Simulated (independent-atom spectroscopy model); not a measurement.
Model calculation of the angle-resolved photoelectron peak ratio of a uniform film on a substrate, with effective attenuation lengths from TPP-2M inelastic mean free paths (nominal band gaps) corrected for elastic scattering by the single-scattering albedo, Dirac-Hartree-Slater cross sections, magic-angle geometry in the dipole approximation. Angles are from the surface normal. Film Pt (19.62 g/cm³) on SiC (3.21 g/cm³), photon energy 9251.7 eV, peaks Pt 3p3/2 (film) and Si 1s (substrate).

Attenuation lengths: 4.64 nm for the film peak in the film, 5.14 nm for the substrate peak in the film and 11.2 nm in the substrate.

Q: The model is R = R∞·[1 − exp(−d/(L_f cos θ))]/exp(−d/(L_s cos θ)), with L_f and L_s the lengths of the film and substrate peaks in the film, and R∞ = 2.997 the ratio of the two bulk signals. How thick is the film?

```
emission angle (°)  film/substrate ratio
                 0                  79.6
                10                  83.9
                20                  98.9
                30                   134
                40                   222
```

A: d = 17 nm. At normal emission 1 − exp(−d/L_f) = 0.974 and exp(−d/L_s) = 0.0367, which gives R ≈ 79.6.
